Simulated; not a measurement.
According to plane-wave PAW PBE, MgGa$_{2}$O$_{4}$ in the spinel structure (Fd-3m) relaxes to a = 8.449 Å. Ga has 6 nearest neighbours from 2.02 Å (octahedral); Mg has 4 nearest neighbours from 1.99 Å (tetrahedral). Against the elements it lies at -2.09 eV/atom, with no fitted shifts.

The Kohn–Sham gap is 3.13 eV (direct). The valence maximum lies at Γ and the conduction minimum at Γ. The screened hybrid HSE06 puts the gap at 4.78 eV. Gap from PBE with spin–orbit coupling: 3.12 eV. The electron mass is 0.28 mₑ (isotropic).

The bulk modulus is 162 GPa. The relaxed-ion elastic constants in GPa are C11 = 220, C12 = 133, C44 = 109. The elastic constants imply a Debye temperature near 584 K. Perturbation theory gives ε∞ = 3.75. Letting the ions move raises it to ε0 = 10.8. Born charges are Ga +2.98, Mg +2.15, O -2.03 e. The phonon dispersion is stable (no imaginary branch). Without the LO–TO term the highest mode at Γ lies at 662 cm^-1. Bader charges are Ga +1.87, Mg +1.72, O -1.37 e.

Symmetry was held in the PBE relaxation. The references are the lowest solids computed at this level, not always the standard phases (solids in place of the gases). Spin–orbit coupling is left out wherever it is not named.

Potentials: the later of the program's two PAW sets.
